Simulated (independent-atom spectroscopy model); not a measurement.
## X-ray reflectivity of Pd / Cu / Rh / Ga₂O₃ / Al₂O₃

Simulated: specular X-ray reflectivity by Parratt recursion with Névot-Croce roughness and Henke factors; no beam divergence or background; θ is the grazing angle of incidence, not 2θ. Photon energy 6930.3 eV; layers from the top.

```csv
layer,density (g/cm³),thickness (nm),roughness of its top (nm)
Pd,11.95,6.46,0.82
Cu,8.56,2.15,0.11
Rh,11.09,11.3,0.72
Ga₂O₃,5.3,52.1,0.23
Al₂O₃,3.95,substrate,0.74
```

(θ (°), log₁₀ R): (0.070, -0.01), (0.090, -0.02), (0.110, -0.02), (0.130, -0.03), (0.150, -0.03), (0.170, -0.03), (0.190, -0.04), (0.210, -0.04), (0.230, -0.05), (0.250, -0.05), (0.270, -0.06), (0.290, -0.07), (0.310, -0.07), (0.330, -0.08), (0.350, -0.09), (0.370, -0.10), (0.390, -0.11), (0.410, -0.12), (0.430, -0.14), (0.450, -0.16), (0.470, -0.19), (0.490, -0.24), (0.510, -0.31), (0.530, -0.44), (0.550, -0.69), (0.570, -0.99), (0.590, -1.04), (0.610, -0.89), (0.630, -0.84), (0.650, -0.90), (0.670, -0.98), (0.690, -1.14), (0.710, -1.35), (0.730, -1.47), (0.750, -1.55), (0.770, -1.54), (0.790, -1.46), (0.810, -1.47), (0.830, -1.53), (0.850, -1.59)

The reflectivity stays below one half from 0.51° on. Away from its ends the grid shows 2 minima deeper than 0.02 in log₁₀ R, and log₁₀ R is -1.6 at 0.85°. Above the critical angle this step would barely resolve the fastest fringes.
